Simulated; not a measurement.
With the unnamed program at the r²SCAN level (PAW), InGaP2 in the trigonal phase (R3m; In on 3a, Ga on 3a, P on 3a, P on 3a) relaxes to a = 4.014 Å, c = 19.762 Å. In has 4 nearest neighbours from 2.50 Å (tetrahedral); Ga has 4 nearest neighbours from 2.35 Å (tetrahedral); P on 3a has 4 nearest neighbours from 2.35 Å (tetrahedral); P on 3a has 4 nearest neighbours from 2.43 Å (tetrahedral). Its formation energy from the elements is -40 kJ/mol of atoms, with no fitted shifts.

It is gapped at this level: 1.09 eV (direct). The valence maximum lies at Γ and the conduction minimum at Γ. The screened hybrid HSE06 puts the gap at 1.49 eV. Gap from r²SCAN with spin–orbit coupling: 1.05 eV. Electrons at the band edge weigh 0.094, 0.094, 0.15 mₑ (principal values).

The bulk modulus is 75.1 GPa. The relaxed-ion elastic constants in GPa are C11 = 137, C12 = 45.2, C13 = 39.4, C14 = -12.1, C33 = 157, C44 = 38.1. The elastic constants imply a Debye temperature near 361 K. Without the LO–TO term the highest mode at Γ lies at 358 cm⁻¹. Bader charges are In +0.95, Ga +0.92, P -0.96 to -0.91 e.

The workflow started from a Materials Project entry (that database holds measured and hypothetical structures alike); the Crystallography Open Database copy checked does not list it. With In and Ga taken as one species the cell has the higher symmetry F-43m, so it may be an ordered model of a mixed-site phase. Its standing as an ambient phase is unchecked. Symmetry was held in the r²SCAN relaxation; whether a distortion lowers the energy is not shown. The references are the lowest solids computed at this level, not always the standard phases. Spin–orbit coupling is left out wherever it is not named.

Potentials: the later of the program's two PAW sets.
